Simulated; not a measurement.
Simulated powder pattern, Cu Kα, λ = 1.54184 Å (kinematic, ideal powder, no thermal factors, no anomalous dispersion; the 30 strongest lines at most, above 1 %, up to 2θ = 90°):

```tsv
2θ (°)	d (Å)	I/Imax (%)
25.67	3.471	100
36.62	2.454	78
45.25	2.004	29
52.75	1.735	14
59.56	1.552	37
65.92	1.417	28
77.84	1.227	8.6
83.57	1.157	18
89.24	1.098	13
```

The pattern belongs to a structure relaxed with DFT-PBEsol with PAW potentials.

The compound is BaTe.

### Question
Give the crystal system and the lattice parameters.

### Answer
cubic, Fm-3m; a = 6.942 Å.

The cell was relaxed with PBEsol under the symmetry of its start. Spin–orbit coupling is left out wherever it is not named.

Potentials: the later of the program's two PAW sets.
